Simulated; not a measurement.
GaN (rock salt), conventional cell a = 4.2195 Å, b = 4.2195 Å, c = 4.2195 Å, α = 90.00°, β = 90.00°, γ = 90.00°. The calculation uses the primitive cell of 2 atoms, to which meshes and values per cell refer.

Equation-of-state scan: isotropic scaling of the cell above, V₀ being its volume. Symmetry pins the atoms to their sites.

The numbers are results of PBEsol (plane waves to 420 eV, PAW, scalar-relativistic), not measurements. k mesh 13×13×13 (Γ-centred), Fermi-Dirac smearing 0.05 eV. The energy includes the smearing's −TS. GaN was relaxed with its symmetry unable to fall. The relaxation of GaN began in Pnma and ended in this group. This is one of several known forms of GaN; the measured ambient cells at hand have space group No. 186 or 216. ΔE is measured from the relaxed starting cell.

**Question.** What ΔE (eV/atom) does the calculation give at V/V₀ = 0.867, 0.893, 0.920, 0.947, 0.973, 1.053, 1.107, 1.133?

**Answer.** 
```
V/V₀   ΔE (eV/atom)
-----  ------------
0.867         0.157
0.893         0.095
0.920         0.051
0.947         0.021
0.973         0.005
1.053         0.018
1.107         0.064
1.133         0.095
```

(Under strain, the slope of the energy per volume gives the stress and its curvature an elastic modulus.)
